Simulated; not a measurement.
AlNi:
```yaml
crystal:
  lattice:
    - [1.36543, 0.78833, 3.90349]
    - [-1.36543, 0.78833, 3.90349]
    - [0.00000, -1.57666, 3.90349]
  atoms:
    - { symbol: Al, position: [0.00000, 0.00000, 0.00000] }
    - { symbol: Ni, position: [0.50000, 0.50000, 0.50000] }
```

Relaxed with PBE. Special points in fractions of this cell's reciprocal vectors: Γ (0.000, 0.000, 0.000); T (0.500, 0.500, 0.500); H2 (0.806, 0.194, 0.500); H0 (0.500, -0.194, 0.194); L (0.500, 0.000, 0.000); S0 (0.347, -0.347, 0.000); S2 (0.653, 0.000, 0.347); F (0.500, 0.000, 0.500).

Q: List the band energies nearest the Fermi level at these points for PBE in a plane-wave PAW code.

A: In eV from the Fermi level; about four levels below and three above (degenerate sets whole), none deeper than 8.9 eV; points with the same levels are listed once.

| k | below | above |
|---|---|---|
| Γ | -1.65 -1.65 -1.27 -1.27 | 2.66 14.23 14.23 |
| T | -1.66 -1.66 -1.21 -1.21 | 9.55 13.11 13.11 |
| H2 | -2.96 -2.47 -2.03 -0.57 | 0.80 1.94 2.06 |
| L | -3.38 -2.39 -1.62 -0.42 | 0.41 2.62 5.44 |
| S0 | -3.06 -2.50 -2.11 -0.44 | 0.72 1.78 3.07 |
| F | -2.19 -1.51 -0.42 -0.25 | 1.10 3.97 7.83 |

Space group R-3m. A made-up cell: these elements were put on the sites of a structure type; neither database checked (COD, Materials Project) lists it. It is not the phase usual at ambient conditions (space group No. 221). The PBE relaxation kept the symmetry of its start; whether a distortion lowers the energy is not shown. The workflow began spin-polarised and lost its moments.

Potentials: the later of the program's two PAW sets.
